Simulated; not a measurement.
TiS2:
```cif
data_S2Ti
_chemical_formula_sum 'Ti1 S2'
_space_group_name_H-M_alt 'P-3m1'
_space_group_IT_number 164
_space_group_name_Hall '-P 3 2"'
_cell_length_a 3.31481
_cell_length_b 3.31481
_cell_length_c 5.44656
_cell_angle_alpha 90.000
_cell_angle_beta 90.000
_cell_angle_gamma 120.000
loop_
_atom_site_label
_atom_site_type_symbol
_atom_site_symmetry_multiplicity
_atom_site_Wyckoff_symbol
_atom_site_fract_x
_atom_site_fract_y
_atom_site_fract_z
_atom_site_occupancy
Ti1 Ti 1 b 0.00000 0.00000 0.50000 1
S1 S 2 d 0.66667 0.33333 0.23908 1
```

Relaxed at zero pressure with DFT-LDA with PAW potentials.

Q: The volume is lowered by 9 % and shape and atoms relax at that volume. What pressure results, and how do the axes share the change?

A: 6.3 GPa; a -2.4 %, b -2.4 %, c -4.4 %; the energy rises by 27 meV/atom.

Q: Give the new structure.

A: 
Space group P-3m1 (No. 164); a = b = 3.2348 Å, c = 5.2047 Å, α = β = 90.00°, γ = 120.00°

| atom | site | symmetry | x | y | z |
|---|---|---|---|---|---|
| Ti | 1b | -3m. | 0.0000 | 0.0000 | 0.5000 |
| S | 2d | 3m. | 0.6667 | 0.3333 | 0.2238 |

The phase is kept; no other phase was compared at this pressure.

Symmetry was held in the LDA relaxation; phonons on a q-mesh show no instability. No spin polarisation was allowed. A crystal of weakly bound layers computed without a dispersion correction: the cell and the soft elastic constants depend strongly on that.

Potentials: the later of the program's two PAW sets.
